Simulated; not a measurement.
SiOs:
```xyz
2
Lattice="2.9193 0.0000 0.0000 0.0000 2.9193 0.0000 0.0000 0.0000 2.9193" Properties=species:S:1:pos:R:3 pbc="T T T"
Si     1.4596     1.4596     1.4596
Os     0.0000     0.0000     0.0000
```

Relaxed with DFT-LDA with PAW potentials. Indices refer to the conventional cell of Pm-3m, a = 2.9193 Å, b = 2.9193 Å, c = 2.9193 Å, α = 90.00°, β = 90.00°, γ = 90.00°.

Simulate the powder diffraction pattern (Cu Kα, λ = 1.54184 Å; lines above 1 %) up to 2θ = 90°.

Simulated powder pattern, Cu Kα, λ = 1.54184 Å (kinematic, ideal powder, no thermal factors, no anomalous dispersion; the 30 strongest lines at most, above 1 %, up to 2θ = 90°):

| 2θ (°) | d (Å) | I/Imax (%) | hkl |
|---|---|---|---|
| 30.62 | 2.919 | 71 | (100) |
| 43.86 | 2.064 | 100 | (110) |
| 54.44 | 1.685 | 20 | (111) |
| 63.76 | 1.460 | 17 | (200) |
| 72.39 | 1.306 | 26 | (210) |
| 80.61 | 1.192 | 36 | (211) |

The workflow started from a Materials Project entry (that database holds measured and hypothetical structures alike); the Crystallography Open Database copy checked does not list it. COD files the formula under space group No. 198. Its standing as an ambient phase is unchecked. Symmetry was held in the LDA relaxation; its stability against distortions is not shown here. The run is not spin-polarised. Spin–orbit coupling is left out wherever it is not named.

Potentials: the later of the program's two PAW sets.
